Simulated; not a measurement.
Input file for the unnamed code:

Unnamed-code input:
```yaml
crystal:
  lattice:
    - [0.0, 3.1918221995, 3.1918221995]
    - [3.1918221995, 0.0, 3.1918221995]
    - [3.1918221995, 3.1918221995, 0.0]
  atoms:
    - { symbol: Na, position: [0.25, 0.25, 0.25] }
    - { symbol: Na, position: [0.75, 0.75, 0.75] }
    - { symbol: S, position: [0.0, 0.0, 0.0] }
kpoints:
  mp_grid: { grid: [8, 8, 8] }
  band_path:
    path:
      - [[0.0, 0.0, 0.0], [0.5, 0.0, 0.5], [0.625, 0.25, 0.625]]  # Γ-X-U
      - [[0.375, 0.375, 0.75], [0.0, 0.0, 0.0], [0.5, 0.5, 0.5], [0.5, 0.25, 0.75], [0.5, 0.0, 0.5]]  # K-Γ-L-W-X
      - [VBM, CBM]
    npoints: 18
basis: { xc_grid: 2 }
hamiltonian:
  xc: lda
  pseudopotentials: { kind: paw }
scf:
  n_extra_bands: 8
  convergence: { dr2_threshold: 0.0000000001 }
  occupations: { method: fixed }
checkpoint: { write: static.run }
output:
  forces: true
  stress: true
  eigenvalues: true
  cutoff_correction: 700 eV
  dos:
    e_range: [-15.0, 12.0]
    de: 0.05
    nscf_kmesh: { grid: [11, 11, 11] }
    projected: { site_lists: { cell: [Na, S] } }
```

Output (shortened):

```
Pseudopotentials: kind: paw
Pseudopotential: Na, paw, valence charge 9
Pseudopotential: S, paw, valence charge 6
Functional definition: SPW92
Crystal: 3 atoms, lattice volume = 65.035 Å³
Basis set: ecut = 420 eV, 1243 PW (Γ), exchange–correlation on 64×64×64 points (8 copies of the dense FFT grid, shifted against one another)
Bands: 20, of which v1, the nominal top of the filled ones, is band 12 counted from 1 (11 counted from 0)
Symmetry: 48 space group operations
Space group: Fm-3m (ITA 225), of the structure as read, at distance tolerance 4.0e-5 Å
k-points: 29 of 512
PAW frozen core: Na, regenerated for the run's functional, and the local potential with it
PAW frozen core: S, regenerated for the run's functional, and the local potential with it
Initial wavefunctions: pseudopotential atomic-orbital guess
Eigensolver: davidson
Functional: x = slater, c = lda
SCF iter   1: F=—  HF=-3806.092050 eV  |F-HF|=—  |Δ(HF+E_count)|=         —  Δρ=7.63e-3  dr2=3.14e-2  ethr=1.77e-3  ⟨swp⟩=4.8  Hψ=2346  notcnv=0  defer=162
all-band conjugate gradients solve this SCF's bands
preconditioner: auto → none
SCF iter   2: F=—  HF=-3806.074986 eV  |F-HF|=—  |Δ(HF+E_count)|=   1.71e-2  Δρ=2.11e-3  dr2=1.69e-3  ethr=1.31e-4  ⟨swp⟩=3.0  Hψ=1224  notcnv=0  defer=170
SCF iter   3: F=—  HF=-3806.074371 eV  |F-HF|=—  |Δ(HF+E_count)|=   6.16e-4  Δρ=6.01e-4  dr2=1.94e-4  ethr=7.03e-6  ⟨swp⟩=3.0  Hψ=904  notcnv=0  defer=170
SCF iter   4: F=—  HF=-3806.074319 eV  |F-HF|=—  |Δ(HF+E_count)|=   5.18e-5  Δρ=1.72e-4  dr2=1.83e-5  ethr=8.10e-7  ⟨swp⟩=2.0  Hψ=569  notcnv=0  defer=93
SCF iter   5: F=—  HF=-3806.074308 eV  |F-HF|=—  |Δ(HF+E_count)|=   1.07e-5  Δρ=1.67e-5  dr2=2.02e-7  ethr=7.60e-8  ⟨swp⟩=2.0  Hψ=616  notcnv=0  defer=80
SCF iter   6: F=—  HF=-3806.074312 eV  |F-HF|=—  |Δ(HF+E_count)|=   3.47e-6  Δρ=7.79e-6  dr2=7.85e-8  ethr=8.40e-10  ⟨swp⟩=2.0  Hψ=616  notcnv=0  defer=80
SCF iter   7: F=—  HF=-3806.074312 eV  |F-HF|=—  |Δ(HF+E_count)|=   2.41e-8  Δρ=2.08e-6  dr2=5.40e-9  ethr=3.27e-10  ⟨swp⟩=2.0  Hψ=581  notcnv=0  defer=80
SCF iter   8: F=—  HF=-3806.074312 eV  |F-HF|=—  |Δ(HF+E_count)|=   1.74e-9  Δρ=3.09e-7  dr2=1.25e-10  ethr=2.25e-11  ⟨swp⟩=2.0  Hψ=605  notcnv=0  defer=80
SCF iter   9: F=-3806.074312 eV  HF=-3806.074312 eV  |F-HF|=4.55e-13  |Δ(HF+E_count)|=  5.09e-11  Δρ=2.24e-8  dr2=7.16e-13  ethr=1.00e-12  ⟨swp⟩=8.4  Hψ=2476  notcnv=0
SCF 1 converged in 9 iterations: F = -3806.074312 eV  dr2 = 7.16e-13
NSCF: frozen V_eff on 16 k-points
NSCF: frozen V_eff on 16 k-points
NSCF: frozen V_eff on 15 k-points
NSCF: frozen V_eff on 2 k-points
NSCF: frozen V_eff on 8 k-points
NSCF: frozen V_eff on 6 k-points
NSCF: frozen V_eff on 2 k-points
NSCF: frozen V_eff on 8 k-points
NSCF: frozen V_eff on 6 k-points
NSCF: frozen V_eff on 4 k-points
NSCF: frozen V_eff on 2 k-points
NSCF: frozen V_eff on 129 k-points
NSCF: frozen V_eff on 56 k-points
SCF converged after 9 iterations
Free energy (F): -3806.074312 eV
Harris-Foulkes:  -3806.074312 eV  (|F-HF|=4.55e-13)
Internal energy: -3806.074312 eV  (E = F + TS)
E sigma→0 (E₀):  -3806.074312 eV
Estimated correction to a cutoff of 700 eV: -0.001535 eV
Fermi energy:    2.242080 eV
--- Per-component energies (eV) ---
  E_band       = -433.408789
  E_kinetic    = 350.408694
  E_local      = -2767.029664  (includes V_loc(G=0)·N_el)
  E_nonlocal   = 262.894952
  E_hartree    = 997.484477
  E_xc         = -173.898187
  E_vxc        = -188.787773  (∫ρ·V_xc dr)
  E_paw        = -1058.027403  (= ΣΔE_a)
  E_vpaw       = -85.863904  (= ΣTr[D̂ρ^β])
  E_aug_tail   = -0.000042  (compensation charges beyond the density's cutoff)
  E_ewald      = -1418.342118
  E_core_change = 0.434978  (= ΣΔE_core)
  E_smearing   =  0.000000  (= −TS)
  E_closure    = 0.000000  (closes the sum)
  Σ components = -3806.074312   (vs F -3806.074312, Δ=0.00e0)
  [band-id]    e_kinetic+e_local+e_nonlocal+2·e_hartree+e_vxc+e_vpaw+e_augmentation_tail = -433.408781   (vs E_band -433.408789, Δ=7.43e-6)
--- Forces (eV/Å), atoms counted from 1 ---
  atom   1  Na     0.00000000     0.00000000     0.00000000
  atom   2  Na     0.00000000     0.00000000     0.00000000
  atom   3  S      0.00000000     0.00000000     0.00000000
  max |Σ_I F_I| component: 9.25e-18 eV/Å
--- Stress (GPa, compression-positive) ---
        0.005663       0.000000       0.000000
        0.000000       0.005663       0.000000
        0.000000       0.000000       0.005663
  P = ⅓ Tr σ = 0.0057 GPa (0.057 kbar)
  The stress holds the Pulay correction. Without it, at fixed plane waves, as pw.x and ABINIT print it: P = 0.0019 GPa
  The stress includes an estimate of the error left by incomplete SCF convergence (largest component  0.0000 GPa; it does not cover the PAW one-centre terms).
--- Band table (eV; the first three rows and the last of 29) ---
  k-point 0: bands = ["-47.3072", "-47.2895", "-19.8535", "-19.8535", "-19.8535", "-19.7833", "-19.7833", "-19.7833", "-7.9727", "2.2421", "2.2421", "2.2421", "4.7273", "10.0017", "10.0017", "10.0017", "11.5977", "11.5977", "13.6171", "13.6171"]
  k-point 1: bands = ["-47.3065", "-47.2902", "-19.8519", "-19.8511", "-19.8511", "-19.7875", "-19.7861", "-19.7861", "-7.9301", "1.8199", "2.2202", "2.2202", "5.2473", "9.7960", "10.0986", "10.0986", "11.2178", "11.2178", "13.1787", "14.4732"]
  k-point 2: bands = ["-47.3046", "-47.2921", "-19.8472", "-19.8439", "-19.8439", "-19.7988", "-19.7942", "-19.7942", "-7.8244", "1.1188", "2.1693", "2.1693", "6.1632", "9.3683", "9.8898", "9.8898", "11.4241", "11.4241", "12.7286", "16.0595"]
  k-point 28: bands = ["-47.2982", "-47.2982", "-19.8834", "-19.8757", "-19.8214", "-19.8214", "-19.7697", "-19.7687", "-7.5704", "1.1067", "1.1067", "1.5893", "6.9568", "9.6033", "9.6033", "9.6051", "13.0234", "13.0234", "14.5204", "14.5985"]
  band table: 20 of 20 bands, residual norms ≤ 1.0e-3 eV
```

Cost: around 9 core-seconds (rough) on shared cores.

The cell was relaxed with LDA under the symmetry of its start.

Potentials: the later of the program's two PAW sets.

The unnamed code is a plane-wave DFT program.
